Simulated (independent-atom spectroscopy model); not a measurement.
Model calculation of the refractive index n = 1 − δ + i β from Henke atomic scattering factors, independent atoms; the tables cover 30 eV to 30 keV.

The intended calculation: Nd₂Te₃, density 6.734 g/cm³, photon energy 929.7 eV.

Problem. This was typed. What does the program do?

```yaml
formula: Nd2Te3
density: 6734   # g/cm3
photon_energy: 929.7   # eV
```

Solution. It runs and returns δ = 7.028e-01, β = 4.701e-01. The density was typed in kg/m³, 1000 times too large, and δ and β scale with it. The sound input gives δ = 7.028e-04 and β = 4.701e-04.
